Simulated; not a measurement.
Simulated powder pattern, neutron, λ = 1.5401 Å (kinematic, ideal powder, no thermal factors, coherent scattering alone; the 30 strongest lines at most, above 1 %, up to 2θ = 90°):

| 2θ (°) | I/Imax (%) |
|---|---|
| 28.82 | 3.6 |
| 33.40 | 95 |
| 47.95 | 100 |
| 56.91 | 3.2 |
| 59.69 | 47 |
| 70.15 | 28 |
| 77.54 | 2.1 |
| 79.95 | 95 |
| 89.46 | 86 |

The pattern belongs to a structure relaxed with PBE in a plane-wave PAW code.

Question: Which of these materials gives this?
A. MgTe, zinc blende
B. SnTe, rock salt
C. Be, fcc (Cu type)
D. BeTe, rock salt

Answer: D, BeTe, rock salt

Question: Give the lattice parameters.

Answer: a = 5.360 Å.

Space group Fm-3m (rock salt). The start of the workflow was typed in or built on a structure type; neither database checked (COD, Materials Project) lists it. COD files the formula under space group No. 216, so this cell is another polymorph or a model. Whether it is the stable phase at ambient conditions was not checked. The cell was relaxed with PBE under the symmetry of its start; its stability against distortions is not shown here. Its formation energy is positive at this level, so the cell may be metastable or incomplete. Scalar-relativistic: spin–orbit coupling is off unless named, which matters more the heavier the elements.

Potentials: the earlier of the program's two PAW sets.
